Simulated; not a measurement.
According to DFT-PBEsol with PAW potentials, B6P in the trigonal phase (R-3m; B on 18h, B on 18h, P on 6c) relaxes to a = 5.969 Å, c = 11.789 Å. Its formation energy from the elements is -0.29 eV/atom, with no fitted shifts.

The Kohn–Sham gap is 2.39 eV (smallest direct gap 2.42 eV). HSE06 on the same cell gives 3.25 eV. Electrons at the band edge weigh 0.19, 0.55, 1.0 mₑ (principal values). The hole mass is 0.36, 0.75, 7.2 mₑ (principal values).

The bulk modulus is 2040 kbar.

The workflow started from a Materials Project entry (that database holds measured and hypothetical structures alike); the Crystallography Open Database copy checked does not list it. Its standing as an ambient phase is unchecked. The PBEsol relaxation kept the symmetry of its start; its stability against distortions is not shown here. The references are the lowest solids computed at this level, not always the standard phases.

Potentials: the earlier of the program's two PAW sets. The files were generated under PBE; for other functionals the program regenerates the frozen cores, and for LDA and PBEsol the local potential too.
